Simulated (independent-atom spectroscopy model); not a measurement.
**CeNdI₄: ion backscattering**

Material: CeNdI₄, density 5.716 g/cm³ (from a cell in the Crystallography Open Database). Simulated ion backscattering from a thin film (Rutherford cross sections with L'Ecuyer screening, mean atomic weights, no energy loss or resonances); ideal resolution, and atoms about as light as the ion give no peak.

Conditions: 0.1 MeV ¹H ions, scattering angle 120°.

| energy (keV) | assignment | relative intensity | kinematic factor | cross section (b/sr) |
| --- | --- | --- | --- | --- |
| 97.6 | I | 100.0 | 0.9765 | 583 |
| 97.9 | Ce | 29.5 | 0.9787 | 689 |
| 97.9 | Nd | 31.4 | 0.9793 | 733 |
